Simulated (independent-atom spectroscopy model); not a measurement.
## Cr: electron backscattering and penetration

Material: Cr, density 7.18 g/cm³ (nominal value). Simulated by single-scattering Monte Carlo in a thick homogeneous target (6000 tracks per energy, so values carry statistical noise): Dirac partial-wave elastic cross sections of free atoms and continuous slowing down by the Joy-Luo formula, without straggling or secondary electrons. Tracks are followed down to 3 % of the beam energy or 100 eV, whichever is larger.

Input settings:

```yaml
task: "sem"
elements: ["Cr"]
counts: [1]
density: 7.18   # g/cm^3
beam_energy: [10, 20, 50]   # keV
tilt: 60   # deg
```

Beam tilt 60° from the normal.

```csv
beam (keV),backscatter coefficient,mean exit energy / beam energy,depth holding 99 % of tracks (nm),median deposition depth (nm),radius holding 90 % of exits (nm)
10,0.48,0.76,350,92,230
20,0.49,0.77,1100,300,740
50,0.48,0.76,5500,1500,3600
```

Run: 1.4 s of CPU time on 1 thread of Intel(R) Xeon(R) Processor @ 2.60GHz (shared host), peak memory 0.87 GiB.
